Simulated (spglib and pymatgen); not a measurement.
**NiSb: a form to analyse**

An unreduced description of a crystal follows.

```xyz
4
Lattice="5.8945 -3.4032 0.0000 -5.8945 3.4032 -5.1162 3.9297 0.0000 5.1162" Properties=species:S:1:pos:R:3 pbc="T T T"
Ni     3.7726    -0.6496     2.9725
Ni     3.7726    -0.6496     0.4144
Sb     5.7375    -1.7840     1.6935
Sb     1.8078     0.4848    -0.8646
```

Question: Determine the space group and list the independent atoms.

Answer: Hexagonal, point group 6/mmm, Pearson symbol hP4, NiAs type structure; the primitive cell holds 4 atoms. Sites, in one of the equivalent choices of origin:

Space group P6₃/mmc (No. 194); a = b = 3.930 Å, c = 5.116 Å, α = β = 90.00°, γ = 120.00°

| atom | site | symmetry | x | y | z |
|---|---|---|---|---|---|
| Ni | 2a | -3m. | 0.0000 | 0.0000 | 0.0000 |
| Sb | 2c | -6m2 | 0.3333 | 0.6667 | 0.2500 |

Coordinates from mp-810 of the Materials Project (computed, not measured). Worked out with spglib and pymatgen to 0.01 Å.
